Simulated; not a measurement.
A run. Input:

Input:
```yaml
crystal:
  lattice:
    - [-1.9149697126, 1.9149697126, 6.3419356751]
    - [1.9149697126, -1.9149697126, 6.3419356751]
    - [1.9149697126, 1.9149697126, -6.3419356751]
  atoms:
    - { symbol: Sr, position: [0.3525936461, 0.3525936461, 0.0] }
    - { symbol: Sr, position: [0.6474063539, 0.6474063539, 0.0] }
    - { symbol: Ru, position: [0.0, 0.0, 0.0] }
    - { symbol: O, position: [0.8373085728, 0.8373085728, 0.0] }
    - { symbol: O, position: [0.1626914272, 0.1626914272, 0.0] }
    - { symbol: O, position: [0.5, 0.0, 0.5] }
    - { symbol: O, position: [0.0, 0.5, 0.5] }
kpoints:
  mp_grid: { grid: [15, 15, 15] }
  band_path:
    path:
      - [[0.0, 0.0, 0.0], [0.0, 0.0, 0.5], [0.25, 0.25, 0.25], [0.0, 0.5, 0.0], [0.0, 0.0, 0.0], [0.5, 0.5, -0.5], [0.27279398, 0.72720602, -0.27279398]]  # Γ-X-P-N-Γ-M-S
      - [[-0.27279398, 0.27279398, 0.27279398], [0.0, 0.0, 0.0]]  # S_0-Γ
      - [[0.0, 0.0, 0.5], [-0.0455879599, 0.0455879599, 0.5]]  # X-R
      - [[0.5, 0.5, -0.0455879599], [0.5, 0.5, -0.5]]  # G-M
    npoints: 12
basis: { xc_grid: 2 }
hamiltonian:
  xc: pbesol
  pseudopotentials: { kind: paw }
scf:
  n_extra_bands: 14
  convergence: { dr2_threshold: 0.0000000001 }
  occupations: { method: gaussian, width: 0.05 }
checkpoint: { write: metal.run }
output:
  forces: true
  stress: true
  eigenvalues: true
  cutoff_correction: 700 eV
  dos:
    e_range: [-15.0, 12.0]
    de: 0.05
    nscf_kmesh: { grid: [23, 23, 23] }
    projected: { site_lists: { cell: [O, Ru, Sr] } }
```

Output (shortened):

```
basis.fft_grid_basis auto: the FFT boxes are laid along the combinations [[1, 0, 1], [0, 1, 1], [0, 0, 1]] of the cell's own vectors, 3.830, 3.830 and 6.896 Å …
Pseudopotential: Sr, paw, valence charge 10
Pseudopotential: Ru, paw, valence charge 16
Pseudopotential: O, paw, valence charge 6
Functional definition: PBEsol
Crystal: 7 atoms, lattice volume = 93.026 Å³
Basis set: ecut = 420 eV, 1825 PW (Γ), FFT grids on a1+a3, a2+a3, a3, exchange–correlation on 54×54×96 points (8 copies of the dense FFT grid, shifted against one another)
Bands: 44, of which v1, the nominal top of the filled ones, is band 30 counted from 1 (29 counted from 0)
Symmetry: 16 space group operations
Space group: I4/mmm (ITA 139), of the structure as read, at distance tolerance 4.5e-5 Å
k-points: 288 of 3375
SCF iter   1: F=—  HF=-15049.474321 eV  |F-HF|=—  |Δ(HF+E_count)|=         —  Δρ=1.55e-2  dr2=1.79e-1  ethr=1.77e-3  ⟨swp⟩=7.1  Hψ=61372  notcnv=0  defer=1085
preconditioner: auto → LDOS
SCF iter   2: F=—  HF=-15049.495321 eV  |F-HF|=—  |Δ(HF+E_count)|=   2.10e-2  Δρ=1.87e-2  dr2=2.56e-1  ethr=2.99e-4  ⟨swp⟩=2.6  Hψ=23691  notcnv=0  defer=2599
SCF iter   3: F=—  HF=-15049.432789 eV  |F-HF|=—  |Δ(HF+E_count)|=   6.25e-2  Δρ=2.91e-3  dr2=6.31e-3  ethr=2.99e-4  ⟨swp⟩=2.0  Hψ=17789  notcnv=0  defer=2599
SCF iter   4: F=—  HF=-15049.431731 eV  |F-HF|=—  |Δ(HF+E_count)|=   1.06e-3  Δρ=9.43e-4  dr2=8.87e-4  ethr=1.05e-5  ⟨swp⟩=2.5  Hψ=19156  notcnv=0  defer=2599
SCF iter   5: F=—  HF=-15049.431579 eV  |F-HF|=—  |Δ(HF+E_count)|=   1.51e-4  Δρ=3.56e-4  dr2=1.44e-4  ethr=1.48e-6  ⟨swp⟩=2.2  Hψ=15779  notcnv=0  defer=2599
SCF iter   6: F=—  HF=-15049.431549 eV  |F-HF|=—  |Δ(HF+E_count)|=   2.98e-5  Δρ=1.14e-4  dr2=1.56e-5  ethr=2.41e-7  ⟨swp⟩=2.1  Hψ=16035  notcnv=0  defer=2599
SCF iter   7: F=—  HF=-15049.431606 eV  |F-HF|=—  |Δ(HF+E_count)|=   5.61e-5  Δρ=2.53e-5  dr2=3.93e-7  ethr=2.59e-8  ⟨swp⟩=2.8  Hψ=16098  notcnv=0  defer=2599
SCF iter   8: F=—  HF=-15049.431605 eV  |F-HF|=—  |Δ(HF+E_count)|=   7.01e-7  Δρ=6.51e-6  dr2=1.68e-8  ethr=6.54e-10  ⟨swp⟩=2.0  Hψ=19977  notcnv=0  defer=2596
SCF iter  10: F=-15049.431605 eV  HF=-15049.431605 eV  |F-HF|=7.28e-12  |Δ(HF+E_count)|=  1.60e-10  Δρ=2.21e-7  dr2=2.35e-11  ethr=1.00e-12  ⟨swp⟩=11.4  Hψ=67992  notcnv=0
SCF 1 converged in 10 iterations: F = -15049.431605 eV  dr2 = 2.35e-11
NSCF: frozen V_eff on 112 k-points
NSCF: frozen V_eff on 936 k-points
SCF converged after 10 iterations
Free energy (F): -15049.431605 eV
Harris-Foulkes:  -15049.431605 eV  (|F-HF|=7.28e-12)
Internal energy: -15049.428459 eV  (E = F + TS)
E sigma→0 (E₀):  -15049.430032 eV
Entropy (-TS):   -0.003146 eV (-0.449 meV/atom)
Estimated correction to a cutoff of 700 eV: -0.029031 eV
Fermi energy:    11.813785 eV
--- Per-component energies (eV) ---
  E_band       = -290.322958
  E_kinetic    = 1705.250810
  E_local      = -4913.904660  (includes V_loc(G=0)·N_el)
  E_nonlocal   = 945.212314
  E_hartree    = 1679.006217
  E_xc         = -826.308282
  E_vxc        = -938.625994  (∫ρ·V_xc dr)
  E_paw        = -9296.497758  (= ΣΔE_a)
  E_vpaw       = -446.277312  (= ΣTr[D̂ρ^β])
  E_aug_tail   = 0.009434  (compensation charges beyond the density's cutoff)
  E_ewald      = -4342.859676
  E_core_change = 0.663142  (= ΣΔE_core)
  E_smearing   = -0.003146  (= −TS)
  E_closure    = 0.000000  (closes the sum)
  Σ components = -15049.431605   (vs F -15049.431605, Δ=0.00e0)
  [band-id]    e_kinetic+e_local+e_nonlocal+2·e_hartree+e_vxc+e_vpaw+e_augmentation_tail = -290.322975   (vs E_band -290.322958, Δ=-1.72e-5)
--- Forces (eV/Å), atoms counted from 1 ---
  atom   1  Sr     0.00000000     0.00000000    -0.00036111
  atom   2  Sr     0.00000000     0.00000000     0.00036111
  atom   3  Ru     0.00000000     0.00000000     0.00000000
  atom   4  O      0.00000000     0.00000000    -0.00035422
  atom   5  O      0.00000000     0.00000000     0.00035422
  atom   6  O      0.00000000     0.00000000     0.00000000
  atom   7  O      0.00000000     0.00000000     0.00000000
  max |Σ_I F_I| component: 1.21e-17 eV/Å
--- Stress (GPa, compression-positive) ---
       -0.001729       0.000000       0.000000
        0.000000      -0.001729       0.000000
        0.000000       0.000000      -0.003635
  P = ⅓ Tr σ = -0.0024 GPa (-0.024 kbar)
--- Band table (eV; the first three rows and the last of 288) ---
  k-point 0: bands = ["-62.2798", "-32.4419", "-32.4419", "-32.0929", "-22.1809", "-22.0920", "-8.4716", "-7.5784", "-6.0236", "-5.6148", "-4.2018", "-4.2018", "-4.0887", "-4.0887", "-3.7560", "-3.7324", "6.3623", "6.3623", "6.6770", "6.6774", "7.6032", …
  k-point 1: bands = ["-62.2798", "-32.4432", "-32.4431", "-32.0927", "-22.1769", "-22.0912", "-8.4242", "-7.5622", "-6.0649", "-5.6729", "-4.2206", "-4.1545", "-4.0872", "-4.0414", "-3.7336", "-3.7294", "6.1848", "6.2407", "6.5201", "6.6516", "7.2533", …
  k-point 2: bands = ["-62.2797", "-32.4467", "-32.4466", "-32.0922", "-22.1655", "-22.0890", "-8.2874", "-7.5158", "-6.1523", "-5.7935", "-4.2735", "-4.0821", "-4.0816", "-3.9524", "-3.7332", "-3.6490", "5.7515", "5.8190", "6.1894", "6.4979", "6.8129", …
  k-point 287: bands = ["-62.2798", "-32.4432", "-32.4418", "-32.0928", "-22.1554", "-22.1153", "-8.4771", "-7.5703", "-5.8540", "-5.7108", "-4.2412", "-4.2282", "-4.1067", "-4.0408", "-3.8614", "-3.6598", "6.2393", "6.3568", "6.7864", "6.8789", "7.4419", …
```

Cost: roughly 4 core-minutes on shared cores.

The workflow started from a Materials Project entry (that database holds measured and hypothetical structures alike); the Crystallography Open Database files this formula in space group No. 139, but the cells were not matched. Its standing as an ambient phase is unchecked. The cell was relaxed with PBEsol under the symmetry of its start; of distortions, only those at the zone centre were tested. No spin polarisation was allowed. Scalar-relativistic: spin–orbit coupling is off unless named, which matters more the heavier the elements.

Potentials: the later of the program's two PAW sets.

The program is a plane-wave DFT code.
